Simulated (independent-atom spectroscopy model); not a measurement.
**X-ray reflectivity of Zr / GaAs**

Simulated: specular X-ray reflectivity by Parratt recursion with Névot-Croce roughness and Henke factors; no beam divergence or background; θ is the grazing angle of incidence, not 2θ. Photon energy 6930.3 eV; layers from the top.

| layer | density (g/cm³) | thickness (nm) | roughness of its top (nm) |
| --- | --- | --- | --- |
| Zr | 5.67 | 2.88 | 0.69 |
| GaAs | 5.32 | substrate | 0.13 |

```tsv
θ (°)	log₁₀ R
0.1	-0.02
0.15	-0.03
0.2	-0.04
0.25	-0.05
0.3	-0.07
0.35	-0.16
0.4	-0.84
0.45	-1.23
0.5	-1.51
0.55	-1.73
0.6	-1.93
0.65	-2.10
0.7	-2.25
0.75	-2.40
0.8	-2.53
0.85	-2.66
0.9	-2.79
0.95	-2.91
1	-3.03
1.05	-3.14
1.1	-3.26
1.15	-3.38
1.2	-3.50
1.25	-3.62
1.3	-3.74
1.35	-3.86
1.4	-3.98
1.45	-4.11
1.5	-4.25
1.55	-4.38
1.6	-4.52
1.65	-4.66
1.7	-4.81
1.75	-4.96
1.8	-5.11
1.85	-5.26
1.9	-5.40
1.95	-5.53
2	-5.64
2.05	-5.74
```

The reflectivity stays below one half from 0.4° on. Away from its ends the grid shows no minima deeper than 0.02 in log₁₀ R, and log₁₀ R is -5.7 at 2.05°.
